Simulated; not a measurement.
Computed with an electronic-structure code, DFT PBE, scalar-relativistic, plane waves, PAW. Settings: cutoff 420 eV, Γ-centred meshes spaced at most about 0.3 Å⁻¹, and about 0.25 Å⁻¹ or finer for metals (2π included), Gaussian smearing. Spin is collinear in cells that carry moments; the others ran without spin or lost their moments.

All energies are static (0 K, no zero-point motion).

Compare these two cells of GaWO4, each relaxed at this level.

A. (no moments)

```cif
data_structure
_symmetry_space_group_name_H-M 'R3m:H'
_symmetry_Int_Tables_number 160
_cell_length_a 3.9962
_cell_length_b 3.9962
_cell_length_c 19.7814
_cell_angle_alpha 90.000
_cell_angle_beta 90.000
_cell_angle_gamma 120.000
_cell_volume 273.58
loop_
_atom_site_label
_atom_site_type_symbol
_atom_site_symmetry_multiplicity
_atom_site_Wyckoff_symbol
_atom_site_fract_x
_atom_site_fract_y
_atom_site_fract_z
_atom_site_occupancy
Ga1 Ga 3 a 0.00000 0.00000 0.25779 1
W1 W 3 a 0.33333 0.66667 0.06143 1
O1 O 9 b 0.83331 0.66662 0.06403 1
O2 O 3 a 0.66667 0.33333 0.23869 1
```

B. (parallel moments up to 0.6 μB)

```cif
data_structure
_symmetry_space_group_name_H-M 'F-43m'
_symmetry_Int_Tables_number 216
_cell_length_a 6.2476
_cell_length_b 6.2476
_cell_length_c 6.2476
_cell_angle_alpha 90.000
_cell_angle_beta 90.000
_cell_angle_gamma 90.000
_cell_volume 243.86
loop_
_atom_site_label
_atom_site_type_symbol
_atom_site_symmetry_multiplicity
_atom_site_Wyckoff_symbol
_atom_site_fract_x
_atom_site_fract_y
_atom_site_fract_z
_atom_site_occupancy
Ga1 Ga 4 d 0.25000 0.25000 0.75000 1
W1 W 4 a 0.00000 0.00000 0.00000 1
O1 O 16 e 0.12597 0.37403 0.12597 1
```

**Question.** Which form is favoured at zero pressure, and by what margin per atom?

**Answer.** A is lower, by 1.28 eV/atom. A has space group R3m (No. 160), 15.2 Å³/atom and no gap on its mesh; B has space group F-43m (No. 216), 10.2 Å³/atom and no gap. Counting O atoms around Ga and W (those within 1.25 times the shortest such distance or 1.15 times the sum of covalent radii, 1.27 where that leaves under three; the shortest distance is added where it exceeds 1.18 times the sum of covalent radii), A has Ga 3 from 2.3 Å, W 6 and B has Ga 12 from 2.6 Å, W 12. Their magnetic states differ too. Both come from invented guesses.

No dispersion correction is applied, so the spacing and binding between layers, chains or molecules are poorly described (R3m), and this can change margins and order among such cells. Spin–orbit coupling, which can matter for W, is left out. In R3m an odd number of electrons in the primitive cell allows no gap without spin; a larger cell or a magnetic state could open one. A magnetic state wasn't ruled out in cells without spin, among them R3m. The magnetic state reached may not be the lowest. Cells relaxed within their symmetry can be saddle points. Some structure types and database cells were kept out of the candidates from the start, so a known form may be missing.
